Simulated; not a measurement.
SrMgF$_{4}$ in space group Cmc2_1 (No. 36; Pearson symbol oS24) at seven volumes, DFT-r²SCAN with PAW potentials, shape and atoms relaxed at each. One row is withheld.

```
V (Å³/atom)  P (GPa)  gap on the k-mesh (eV)
-----------  -------  ----------------------
12.098          7.78                    8.28
12.496          4.84                    8.11
12.895          2.26                    7.94
13.294          0.00                    7.76
13.693         -1.97                    7.58
14.092         -3.66                    7.41
14.490             ?                       ?
```

Q: Fit the shown pressures and predict the withheld one.

A: Third-order Birch–Murnaghan: P = (3/2)B₀(x^(7/2) − x^(5/2))[1 + (3/4)(B′ − 4)(x − 1)] with x = (V₀/V)^(2/3). Least squares on the six rows gives V₀ = 13.295 Å³/atom, B₀ = 69.89 GPa, B′ = 3.54. At V = 14.490, x = 0.9442 and P = -5.16 GPa. The run itself gave -5.12 GPa.

Q: Do the same for the gap.

A: A parabola in y = ln(V/V₀) gives E_g = 7.76 + (-5.9)y + (-4)y² eV; at y = 0.0861 that is 7.23 eV. The run gave 7.25 eV.

The first step of the workflow began from a Materials Project structure, measured or hypothetical; the Crystallography Open Database files this formula in space group No. 36, but the cells were not matched. Its standing as an ambient phase is unchecked. The r²SCAN relaxation kept the symmetry of its start; its stability against distortions is not shown here. Scalar-relativistic: spin–orbit coupling is off unless named, which matters more the heavier the elements.

Potentials: the earlier of the program's two PAW sets. The files were generated under PBE; for other functionals the program regenerates the frozen cores, and for LDA and PBEsol the local potential too.
